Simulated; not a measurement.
TaGe₂N₄:
```xyz
7
Lattice="3.0780 0.0000 0.0000 -1.5390 2.6657 0.0000 0.0000 0.0000 41.0000" Properties=species:S:1:pos:R:3 pbc="T T F"
N      0.0000     1.7771    16.8058
Ge     1.5390     0.8886    17.4012
N      1.5390     0.8886    19.2824
Ta     0.0000     0.0000    20.5000
N      1.5390     0.8886    21.7176
Ge     1.5390     0.8886    23.5988
N      0.0000     1.7771    24.1942
```
The run is spin-polarised; directions of the spins, atom by atom: 0 0 0 ↓ 0 0 0.
Free-standing layer in the xy plane with vacuum along z and no interaction between images.

Relaxed with PBE.

Task: All from PBE in a plane-wave PAW code, unless another level is named. Give the electronic character.

Result: metallic.

Task: Give the work function.

Result: 5.61 eV.

Space group P-6m2 (MA2Z4 (prismatic core, outer Z over the empty site)-type). The layer was typed in or built on a layer type; whether it exists free-standing was not checked. The PBE relaxation kept the symmetry of its start; whether a distortion lowers the energy is not shown. Magnetic state: ferromagnetic, the only order run, not a proven ground state. The cell computed holds one magnetic atom, so no antiferromagnetic order was within reach. No Hubbard U is applied. Scalar-relativistic: spin–orbit coupling is off unless named, which matters more the heavier the elements.

Potentials: the later of the program's two PAW sets.
